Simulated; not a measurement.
The relaxed structure here is a generated cell of Cu: the first start was made by placing the elements on the sites of a structure type, and the end was not matched to a known phase here, so it may be hypothetical. Known forms of Cu include space group No. 225.

A relaxed structure of Cu. Space group I4₁/amd (No. 141), AFLOW prototype A_tI4_141_a (A5, as in Sn). Computed with PBE (plane waves to 420 eV, PAW, scalar-relativistic).

```cif
data_Cu4
_chemical_formula_sum 'Cu4'
_space_group_name_H-M_alt 'I41/amd :1'
_space_group_IT_number 141
_space_group_name_Hall 'I 4bw 2bw -1bw'
_cell_length_a 4.64525
_cell_length_b 4.64525
_cell_length_c 2.44480
_cell_angle_alpha 90.000
_cell_angle_beta 90.000
_cell_angle_gamma 90.000
loop_
_atom_site_label
_atom_site_type_symbol
_atom_site_symmetry_multiplicity
_atom_site_Wyckoff_symbol
_atom_site_fract_x
_atom_site_fract_y
_atom_site_fract_z
_atom_site_occupancy
Cu1 Cu 4 a 0.00000 0.00000 0.00000 1
```
(The calculation used a cell of 2 atoms; values per cell refer to that cell.)

For Cu, the volume per atom is 13.19 Å³. The band gap comes out as zero (metallic) and the density of states at the Fermi level is about 0.36 states/eV/atom (0.05 eV Fermi–Dirac broadening, 21×21×21 k-mesh). The shortest distances comes out as Cu–Cu 2.40 Å and the k-mesh is 21×21×21.

No spin polarisation in the result.

The run could not lower the symmetry of its start; a shaken copy of this end point relaxes with PBE to Fm-3m (No. 225), 0.33 eV/atom lower.
